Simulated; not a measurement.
**Does relaxation matter for the field gradients of LiF with Ag replacing Li?**

Start: a supercell of LiF (rock salt type, Fm-3m) built from a structure deposited in the COD, with all atoms left at the host's positions.

Space group Fm-3m (No. 225); a = 12.0840 Å.

```csv
site,Wyckoff,site symmetry,x,y,z
Ag,4a,m-3m,0.0000,0.0000,0.0000
Li2,48h,m.m2,0.1667,0.1667,0.0000
Li5,32f,.3m,0.3333,0.1667,0.1667
Li15,24e,4m.m,0.5000,0.5000,0.3333
F28,32f,.3m,0.1667,0.1667,0.1667
F30,24e,4m.m,0.5000,0.5000,0.1667
F32,48i,m.m2,0.5000,0.3333,0.3333
F41,4b,m-3m,0.5000,0.5000,0.5000
```

One atom of each set is listed; the run and its k-mesh use a cell of 54 atoms with edges of 8.54, 8.54, 8.54 Å.

All values are calculated (DFT, PBE, plane waves and PAW, scalar-relativistic, 420 eV cutoff, Γ-centred 3×3×3 k-points, Fermi–Dirac smearing 0.01 eV), not measured.

The largest force at the start is 4.9 eV/Å. Relaxing the ions at fixed cell moves them by 0.247 Å at most (atom 30, F) and 0.088 Å rms.

```
site  moved (Å)              first shell before                    first shell after  V_zz before (10²¹ V/m²)  η before
  Ag      0.000                   6 F at 2.01 Å                        6 F at 2.26 Å                     0.00         –
 Li2      0.050                   6 F at 2.01 Å                   6 F at 1.98–2.06 Å                    0.011      0.47
Li15      0.051                   6 F at 2.01 Å                   6 F at 1.82–2.02 Å                   -0.012      0.00
 F28      0.006                  6 Li at 2.01 Å                  6 Li at 2.01–2.02 Å                     0.11      0.00
 F30      0.247  5 Li at 2.01 Å, 1 Ag at 2.01 Å  5 Li at 1.82–2.06 Å, 1 Ag at 2.26 Å                     0.39      0.00
 F32      0.001                  6 Li at 2.01 Å                  6 Li at 1.98–2.02 Å                   -0.033      0.51
```

Question: What are V_zz and η after the relaxation?

Answer: 

```csv
site,V_zz after,η after,change of V_zz
Ag,0.00,–,0.00
Li2,0.061,0.79,+0.05
Li15,-0.058,0.00,-0.05
F28,0.24,0.00,+0.13
F30,1.76,0.00,+1.37
F32,-1.21,0.33,-1.18
```

The largest change of V_zz is on F30, from 0.39 to 1.76. Small gradients that grow severalfold: F32 (-0.033 to -1.21). Other sites with |V_zz| of 0.02 or less aren't listed.

The defect repeats with the cell of 54 atoms, so it feels its images: sites between two images don't show the values beside a lone defect, and zeros or small values of η there can come from the images' arrangement. Without spin–orbit coupling (the program notes it for Ag) the gradients can shift by some per cent, and by up to a factor of two, as the program warns.
Before: The cell keeps the host's lattice, where the PBE pressure is 10 GPa. The neighbours have not yet relaxed around the defect (largest force 4.9 eV/Å), so the values at and beside it are those of a strained start, not of the defect in a real crystal.
After: The relaxation keeps the site symmetry m-3m of the start, so the impurity can't leave its site; a start off the site could end lower. With these PAW files V_zz is typically within 2 to 3 % of all-electron values, but misses above 10 % occur on Li. The cell keeps the host's lattice, where the PBE pressure is 6 GPa.

Timing: of two timed runs behind this (inputs of 54 atoms), the shorter took 68 s of wall time and the longer 2.9 min, on one thread of Arm Neoverse V1. Launch command: `dft run input.yaml --threads 1 --pin off --max-ram 3072MiB --backend cpu --events-out ev --progress --plain --runs-dir out`. The machines were shared, so the times are rough. The program was a development build.
